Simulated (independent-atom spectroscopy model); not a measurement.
Simulated: angle-resolved photoelectron peak ratio of a uniform film on a substrate, with effective attenuation lengths from TPP-2M inelastic mean free paths (nominal band gaps) corrected for elastic scattering by the single-scattering albedo, Dirac-Hartree-Slater cross sections, magic-angle geometry in the dipole approximation. Angles are from the surface normal. Film W (19.12 g/cm³) on Al₂O₃ (3.95 g/cm³), photon energy 1486.7 eV, peaks W 4d5/2 (film) and O 1s (substrate).

Attenuation lengths: 1.27 nm for the film peak in the film, 1.04 nm for the substrate peak in the film and 2.06 nm in the substrate.

Question: The model is R = R∞·[1 − exp(−d/(L_f cos θ))]/exp(−d/(L_s cos θ)), with L_f and L_s the lengths of the film and substrate peaks in the film, and R∞ = 1.833 the ratio of the two bulk signals. How thick is the film?

```csv
emission angle (°),film/substrate ratio
0,1.49
10,1.52
20,1.63
30,1.83
40,2.21
45,2.51
50,2.93
55,3.56
```

Answer: d = 0.69 nm. At normal emission 1 − exp(−d/L_f) = 0.418 and exp(−d/L_s) = 0.515, which gives R ≈ 1.49.
